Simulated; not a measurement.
A starting guess for Zr2SiB2:

```
CELL_PARAMETERS angstrom
      3.07912     0.00000     0.00000
     -1.53956     2.66660     0.00000
      0.00000     0.00000     7.93540
ATOMIC_POSITIONS crystal
  Zr 0.33333 0.66667 0.69940
  Zr 0.33333 0.66667 0.30060
  Si 0.00000 0.00000 0.00000
  B  0.00000 0.00000 0.50000
  B  0.66667 0.33333 0.50000
```

**Question.** What pressure and largest force component does PBE (plane waves, PAW) find here?

**Answer.** 17.5 GPa and 3.60 eV/Å.

**Question.** Cell and atoms are relaxed under the start's symmetry. What changes?

**Answer.** The volume grows by 5.4 % and the energy changes by -150 meV/atom; space group P-6m2. Structure at the end of this first relaxation, on a coarse k-mesh:
```
CELL_PARAMETERS angstrom
      3.18577     0.00000     0.00000
     -1.59289     2.75896     0.00000
      0.00000     0.00000     7.81333
ATOMIC_POSITIONS crystal
  Zr 0.33333 0.66667 0.72002
  Zr 0.33333 0.66667 0.27998
  Si 0.00000 0.00000 0.00000
  B  0.00000 0.00000 0.50000
  B  0.66667 0.33333 0.50000
```

The start of the workflow was typed in or built on a structure type; neither database checked (COD, Materials Project) lists it. Whether it is the stable phase at ambient conditions was not checked. Symmetry was held in the PBE relaxation; its stability against distortions is not shown here. No spin polarisation was allowed.

Potentials: the earlier of the program's two PAW sets.
